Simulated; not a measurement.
AlN (rock salt), relaxed with HSE06 (plane waves, PAW): a = 4.030 Å, b = 4.030 Å, c = 4.030 Å, α = 90.00°, β = 90.00°, γ = 90.00°.

gap (eV): 6.14
B₀ by P(V) fit (GPa): 280

**Question.** The same phase is relaxed and computed with PBE in the same code. What are the cell and these values now?

**Answer.** a = 4.0706 Å, b = 4.0706 Å, c = 4.0706 Å, α = 90.00°, β = 90.00°, γ = 90.00°.

- gap (eV): 4.44
- B₀ by P(V) fit (GPa): 251

Not the usual ambient phase: AlN, rock salt. All cells were relaxed under the symmetry of their starts (and spin orders); stability against distortions was not tested throughout.

Potentials: the later of the program's two PAW sets.

The program is a plane-wave DFT code.
